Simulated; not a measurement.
CeSi2Os2:
```yaml
crystal:
  lattice:
    - [-2.10177, 2.10177, 4.87796]
    - [2.10177, -2.10177, 4.87796]
    - [2.10177, 2.10177, -4.87796]
  atoms:
    - { symbol: Ce, position: [0.00000, 0.00000, 0.00000] }
    - { symbol: Si, position: [0.63293, 0.63293, 0.00000] }
    - { symbol: Si, position: [0.36707, 0.36707, 0.00000] }
    - { symbol: Os, position: [0.75000, 0.25000, 0.50000] }
    - { symbol: Os, position: [0.25000, 0.75000, 0.50000] }
```

Relaxed with r²SCAN. The run started spin-polarised and ended ferromagnetic. Special points in fractions of this cell's reciprocal vectors: Γ (0.000, 0.000, 0.000); X (0.000, 0.000, 0.500); P (0.250, 0.250, 0.250); N (0.000, 0.500, 0.000); M (0.500, 0.500, -0.500); S (0.296, 0.704, -0.296); S0 (-0.296, 0.296, 0.296); R (-0.093, 0.093, 0.500); G (0.500, 0.500, -0.093).

**Question.** List the band energies nearest the Fermi level at these points for DFT-r²SCAN with PAW potentials.

**Answer.** In eV from the Fermi level; about four levels below and three above (degenerate sets whole), none deeper than 8.9 eV; points with the same levels are listed once.

```csv
k,below,above
Γ ↑,-0.67 -0.67 -0.66 -0.64,0.14 0.35 0.35
X ↑,-1.08 -0.75 -0.65 -0.26,0.34 0.58 0.67
P ↑,-0.79 -0.67 -0.67 -0.61,0.32 0.62 0.62
N ↑,-2.14 -2.14 -1.85 -1.26 -0.50,0.09 0.64 0.66
M ↑,-3.17 -2.65 -2.65 -0.20,0.13 0.22 0.22
S ↑,-1.72 -1.59 -1.56 -0.18,0.04 0.68 0.86
R ↑,-1.61 -0.68 -0.32 -0.22,0.61 0.70 0.71
Γ ↓,-0.65 -0.52 -0.52 -0.25,0.25 1.05 1.05
X ↓,-0.85 -0.62 -0.55 -0.07,1.30 1.32 1.33
P ↓,-0.59 -0.58 -0.47 -0.47,1.34 1.34 1.38
N ↓,-2.08 -1.81 -1.12 -0.32,1.13 1.13 1.39
M ↓,-3.16 -2.97 -2.62 -2.62,0.14 0.40 0.40
S ↓,-2.09 -1.67 -1.58 -1.53,0.50 1.27 1.31
R ↓,-2.07 -1.49 -0.64 -0.04,0.29 1.31 1.35
```

Space group I4/mmm. The first step of the workflow began from a Materials Project structure, measured or hypothetical; the Crystallography Open Database copy checked does not list it. Its standing as an ambient phase is unchecked. The r²SCAN relaxation kept the symmetry of its start; its stability against distortions is not shown here. Spin order of the final state: ferromagnetic, the only order run, not a proven ground state. Caveat: open 4f shells can settle in a state that is not the lowest. Other orbital occupations within this spin state were not tried. No Hubbard U is applied. Spin–orbit coupling is left out wherever it is not named.

Potentials: the later of the program's two PAW sets.
